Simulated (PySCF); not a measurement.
A molecule has these computed properties:

- mean static polarisability (PBE0/def2-TZVP, PySCF; gas phase, geometry PBE0-D3(BJ)/def2-SVP): 90.0 bohr³
- highest occupied level (PBE/def2-TZVP, PySCF; gas phase, geometry PBE0-D3(BJ)/def2-SVP): -6.43 eV
- dipole moment (PBE0/def2-TZVP, PySCF; gas phase, geometry PBE0-D3(BJ)/def2-SVP): 2.74 D
- highest occupied level (PBE0/def2-TZVP, PySCF; gas phase, geometry PBE0-D3(BJ)/def2-SVP): -7.51 eV
- mean static polarisability (PBE/def2-TZVP, PySCF; gas phase, geometry PBE0-D3(BJ)/def2-SVP): 93.5 bohr³
- orbital gap (PBE/def2-TZVP, PySCF; gas phase, geometry PBE0-D3(BJ)/def2-SVP): 4.32 eV
- orbital gap (PBE0/def2-TZVP, PySCF; gas phase, geometry PBE0-D3(BJ)/def2-SVP): 6.24 eV
- dipole moment (PBE/def2-TZVP, PySCF; gas phase, geometry PBE0-D3(BJ)/def2-SVP): 2.54 D

Q: Identify it.
(A) CH3F3OSi (SMILES O[SiH2]C(F)(F)F)
(B) C5H4F2O (SMILES O=C1C=CCC1(F)F)
(C) C2H8FNSi2 (SMILES F[Si@@H]1CNC[SiH2]1)
(D) CH6F2Si3 (SMILES F[Si@@H]1C[Si@H](F)[SiH2]1)

A: D, CH6F2Si3 (SMILES F[Si@@H]1C[Si@H](F)[SiH2]1). The others differ: C5H4F2O (SMILES O=C1C=CCC1(F)F) has dipole moment 4.72 D (PBE/def2-TZVP, PySCF) and orbital gap 2.84 eV (PBE/def2-TZVP, PySCF); CH3F3OSi (SMILES O[SiH2]C(F)(F)F) has orbital gap 6.30 eV (PBE/def2-TZVP, PySCF) and highest occupied level -7.48 eV (PBE/def2-TZVP, PySCF); C2H8FNSi2 (SMILES F[Si@@H]1CNC[SiH2]1) has dipole moment 1.73 D (PBE/def2-TZVP, PySCF; gas phase, geometry r2SCAN-D4/def2-SVP) and highest occupied level -5.01 eV (PBE/def2-TZVP, PySCF; gas phase, geometry r2SCAN-D4/def2-SVP).
